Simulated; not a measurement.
Relaxed CsSnBr₃ (cubic perovskite):

```xyz
5
Lattice="5.7645 0.0000 0.0000 0.0000 5.7645 0.0000 0.0000 0.0000 5.7645" Properties=species:S:1:pos:R:3 pbc="T T T"
Cs     0.0000     0.0000     0.0000
Sn     2.8822     2.8822     2.8822
Br     0.0000     2.8822     2.8822
Br     2.8822     2.8822     0.0000
Br     2.8822     0.0000     2.8822
```

In each cell atom 5 (Br, nearest neighbour Sn at 2.882 Å; its periodic images, 5.8 Å or more away, move with it) moves by s·(0.000, 0.000, 1.000) (along Cartesian z), the rest being held.

These are PBEsol (plane waves to 420 eV, PAW, scalar-relativistic) values and carry that method's errors. k mesh 5×5×5 (Γ-centred), Fermi-Dirac smearing 0.05 eV. The energy includes the smearing's −TS. Stress and pressure are positive under compression. F∥ is the force on the atom along that direction. On this mesh the relaxed cell isn't quite at rest: it carries a pressure of -0.1 GPa (compression positive) at the zero of the scan. CsSnBr3 was placed on the cubic-perovskite prototype; in this space group it isn't among the measured cells at hand, so whether it has been observed is unchecked. CsSnBr3 was relaxed with its symmetry unable to fall. The PAW data are the program's earlier set. The zero of ΔE is the undisplaced structure.

```tsv
s (Å)	ΔE (meV/cell)	F∥ (eV/Å)	P (GPa)
-0.580	75.2	0.298	-0.08
-0.464	45.6	0.215	-0.11
-0.348	24.7	0.149	-0.12
-0.232	10.7	0.094	-0.13
-0.116	2.6	0.046	-0.13
0.000	0.0	0.000	-0.13
0.116	2.6	-0.046	-0.13
0.232	10.7	-0.094	-0.13
0.348	24.7	-0.149	-0.12
0.464	45.6	-0.215	-0.11
0.580	75.2	-0.298	-0.08
```

What the scan shows:

| Property | Value |
|---|---|
| Energy at s = 0.580 Å | 75.2 meV/cell |
| Force along the line at s = -0.580 Å | 0.298 eV/Å |
| Symmetry of the curve | even: the same for both signs |
| Shape of the curve | a single well with its minimum at or next to zero displacement |
| Force constant k = d²E/ds² at s = 0 (finite differences) | 0.39 eV/Å² |
| Harmonic estimate at the end of the scan | ½ks² = 65.4 meV/cell against the computed 75.2 meV/cell, so the well is stiffer than harmonic there |

(For displaced atoms, the force is minus the slope of the energy, and its curvature is a force constant, which sets phonon frequencies.)
